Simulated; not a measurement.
## AlPt3C: computed property card

AlPt3C:
```cif
data_CAlPt3
_chemical_formula_sum 'Al1 Pt3 C1'
_space_group_name_H-M_alt 'Pm-3m'
_space_group_IT_number 221
_space_group_name_Hall '-P 4 2 3'
_cell_length_a 4.13254
_cell_length_b 4.13254
_cell_length_c 4.13254
_cell_angle_alpha 90.000
_cell_angle_beta 90.000
_cell_angle_gamma 90.000
loop_
_atom_site_label
_atom_site_type_symbol
_atom_site_symmetry_multiplicity
_atom_site_Wyckoff_symbol
_atom_site_fract_x
_atom_site_fract_y
_atom_site_fract_z
_atom_site_occupancy
Al1 Al 1 a 0.00000 0.00000 0.00000 1
Pt1 Pt 3 c 0.00000 0.50000 0.50000 1
C1 C 1 b 0.50000 0.50000 0.50000 1
```

Space group Pm-3m (No. 221), anti-perovskite; conventional cell a = b = c = 4.1325 Å, α = β = γ = 90.00°.

Method: DFT-PBEsol with PAW potentials. The cell and atoms are relaxed at this level. Other levels are named where they apply.

**Cell and energy**

```yaml
volume_per_atom: 14.12 Å³
density: 14.69 g/cm³
Formation energy from the elements (no fitted shifts): 187 meV/atom
```

**Electronic structure**

```yaml
electronic_character: metallic (no gap)
Density of states at the Fermi level: 0.56 states/eV per atom (mean over ±0.08 eV)
Gap with spin–orbit coupling: none (metallic)
```

**Mechanics**

```yaml
Bulk modulus (Birch–Murnaghan fit): 229 GPa
Pressure derivative B′: 4.8
Elastic constants (relaxed ions, GPa): C11 = 331, C12 = 179, C44 = -15.7
mechanical_stability: unstable (C has a negative eigenvalue)
```

**Phonons**

```yaml
highest_zone_centre_frequency: 439 cm⁻¹
zone_centre_stability: unstable, softest mode 94i cm⁻¹
```

The start of the workflow was typed in or built on a structure type; neither database checked (COD, Materials Project) lists it. Its standing as an ambient phase is unchecked. The PBEsol relaxation kept the symmetry of its start. No spin polarisation was allowed. Its formation energy is positive at this level, so it is unstable against the elements; the negative C44 and the imaginary mode show that this hypothetical cubic cell is a saddle point held by symmetry, not a local minimum. As this level gives no gap, shear constants depend on the k-mesh and smearing (Fermi–Dirac, 0.1 eV here). As this level gives no gap, phonon frequencies hold no LO–TO term and depend on the k-mesh and smearing (Fermi–Dirac, 0.1 eV here). The references are the lowest solids computed at this level, not always the standard phases. Spin–orbit coupling is left out wherever it is not named.

Potentials: the earlier of the program's two PAW sets. The files were generated under PBE; for other functionals the program regenerates the frozen cores, and for LDA and PBEsol the local potential too.
